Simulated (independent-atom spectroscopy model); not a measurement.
Simulated without chemical shifts from Dirac-Slater cross sections, dipole angular factors and TPP-2M paths; analyser transmission is flat. The TPP-2M gap parameter is set to 0, which shortens the paths if the solid is an insulator. At this photon energy non-dipole terms are ignored and TPP-2M is extrapolated. Listed are full shells bound by more than 14 eV, with kinetic energy above 150 eV and area above 1 % of the strongest (a doublet is listed only if both partners pass the cuts on binding and kinetic energy, and then whole if its stronger partner passes 1 %); Auger lines and the 2s levels of N, O and F are left out, and shallow levels are bands in real solids. Conditions: photon energy 9251.7 eV, 45° between source and analyser; density 7.581 g/cm³.

Problem. Every element of the compound shows at least one peak. Which elements are present, and in what ratio?

```
binding energy (eV)  relative intensity
               22.0                 2.3
               32.0                 1.1
               75.1                 1.2
               77.3                0.68
              122.5                 2.4
              127.7                 4.3
              133.0                 3.2
              141.2                 2.5
              146.2                 1.4
              204.7                 3.7
              257.0                10.3
              284.0                 6.2
              360.0                 6.5
              932.7                 8.8
              952.3                 4.8
             1096.7                14.9
             1127.5                20.1
             1158.6                14.7
             1323.6                16.2
             1359.1                 8.9
             1481.0                42.7
             1527.0                21.1
             1614.0                25.2
             1800.0                23.0
             6977.0               100.0
             7617.0                46.9
             8052.0                21.9
             8979.0                15.7
```

In this model the signal per atom, relative to the largest, is 1.00 for the peak at 6977.0, 0.157 for the peak at 8979.0, 0.211 for the peak at 1527.0.

Solution. EuCuAs. Assignments: 22.0 Eu 5p, 32.0 Eu 5s, 75.1 Cu 3p3/2, 77.3 Cu 3p1/2, 122.5 Cu 3s, 127.7 Eu 4d5/2, 133.0 Eu 4d3/2, 141.2 As 3p3/2, 146.2 As 3p1/2, 204.7 As 3s, 257.0 Eu 4p3/2, 284.0 Eu 4p1/2, 360.0 Eu 4s, 932.7 Cu 2p3/2, 952.3 Cu 2p1/2, 1096.7 Cu 2s, 1127.5 Eu 3d5/2, 1158.6 Eu 3d3/2, 1323.6 As 2p3/2, 1359.1 As 2p1/2, 1481.0 Eu 3p3/2, 1527.0 As 2s, 1614.0 Eu 3p1/2, 1800.0 Eu 3s, 6977.0 Eu 2p3/2, 7617.0 Eu 2p1/2, 8052.0 Eu 2s, 8979.0 Cu 1s. Intensity over signal per atom gives Eu 100.0/1.00 ≈ 100, Cu 15.7/0.157 ≈ 100, As 21.1/0.211 ≈ 100, in the ratio 1 : 1 : 1.
